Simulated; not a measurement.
VAs4Si2:
```yaml
crystal:
  lattice:
    - [3.64245, 0.00000, 0.00000]
    - [-1.82123, 3.15446, 0.00000]
    - [0.00000, 0.00000, 46.00000]
  atoms:
    - { symbol: As, position: [0.33333, 0.66667, 0.39341] }
    - { symbol: Si, position: [0.66667, 0.33333, 0.41748] }
    - { symbol: As, position: [0.66667, 0.33333, 0.46878] }
    - { symbol: V, position: [0.00000, 0.00000, 0.50000] }
    - { symbol: As, position: [0.66667, 0.33333, 0.53122] }
    - { symbol: Si, position: [0.66667, 0.33333, 0.58252] }
    - { symbol: As, position: [0.33333, 0.66667, 0.60659] }
```
The run is spin-polarised; directions of the spins, atom by atom: 0 0 0 ↑ 0 0 0.
The layer is periodic in x and y and isolated along z.

Relaxed with PBE. Independent particles, no excitons; A = (ω/c) L ε₂ for a thin sheet at normal incidence (L is the cell height), 0.1 eV broadening. This formula is first order in the sheet's response and holds only where A is small. Large values overstate the true absorbance, which can't pass one half for a free-standing thin sheet lit from one side.

Problem. Tabulate this first-order absorbance from DFT-PBE with PAW potentials.

Solution. 

```
E (eV)  A xx (%)
------  --------
0.2          0.7
0.4          1.7
0.6          1.7
0.8          3.5
1.0          4.0
1.2          3.8
1.4          4.4
1.6          6.1
1.8          7.6
2.0          8.1
2.2         10.9
2.4         19.7
2.6         31.9
2.8         27.8
3.0         32.4
3.2         44.7
3.4         46.2
3.6         34.5
3.8         56.2
4.0         68.3
4.2         73.1
4.4         59.7
4.6         43.2
4.8         39.5
5.0         36.5
5.2         30.7
5.4         26.7
5.6         22.2
5.8         18.9
6.0         17.7
6.2         17.5
6.4         17.2
6.6         17.5
6.8         21.3
7.0         19.8
7.2         20.5
7.4         20.5
7.6         22.7
7.8         23.2
8.0         23.8
```

Space group P-6m2 (MA2Z4 (prismatic core, outer Z over the empty site)-type). The layer was typed in or built on a layer type; whether it exists free-standing was not checked. Symmetry was held in the PBE relaxation; its stability against distortions is not shown here. The final state is ferromagnetic, chosen from 2 collinear starts compared on coarse meshes (ties went to the first, and starts can fall back to one state), not a proven ground state.

Potentials: the later of the program's two PAW sets.
